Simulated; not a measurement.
Relaxed hypothetical PdGe (rock salt):

```xyz
2
Lattice="0.0000 2.5641 2.5641 2.5641 0.0000 2.5641 2.5641 2.5641 0.0000" Properties=species:S:1:pos:R:3 pbc="T T T"
Ge     0.0000     0.0000     0.0000
Pd     2.5641     2.5641     2.5641
```

In each cell atom 1 (Ge, nearest neighbour Pd at 2.564 Å; its periodic images, 3.6 Å or more away, move with it) moves by s·(0.577, 0.577, 0.577) (along Cartesian [111]), the rest being held.

These are PBEsol (plane waves to 420 eV, PAW, scalar-relativistic) values and carry that method's errors. k mesh 13×13×13 (Γ-centred), Fermi-Dirac smearing 0.05 eV. The energy includes the smearing's −TS. With partly filled bands, energies and forces of such displacements shift with the k mesh and the smearing. PdGe is run without spin polarisation. PdGe was placed on the rocksalt prototype; in this space group it isn't among the measured cells at hand, so it is a hypothetical phase, unless it forms under other conditions; the measured ambient cells at hand have space group No. 62. PdGe was relaxed with its symmetry unable to fall. The zero of ΔE is the undisplaced structure. The last digit holds for this mesh only.

```tsv
s (Å)	ΔE (meV/cell)
-0.260	93.2
-0.208	withheld
-0.156	31.8
-0.104	13.9
-0.052	3.4
0.000	0.0
0.052	3.4
0.104	13.9
0.156	31.8
0.208	withheld
0.260	93.2
```

Task: Fit an even polynomial form (powers 2, 4) to the given rows and predict ΔE at s = 0.208.

Result: Least squares on the 9 given rows: ΔE = (1266)·s² + (1664)·s⁴, in meV/cell with s in Å; root-mean-square residual 0.02 meV/cell. At 0.208 the fit gives 57.9 meV/cell; the calculation gives 57.8 meV/cell, so the interpolation is off by 0.1 (+0.2 %). The quadratic term alone would give 54.8 meV/cell.

(A displaced cell: forces are minus the slopes of the energy, force constants its curvatures, and phonons follow from these.)
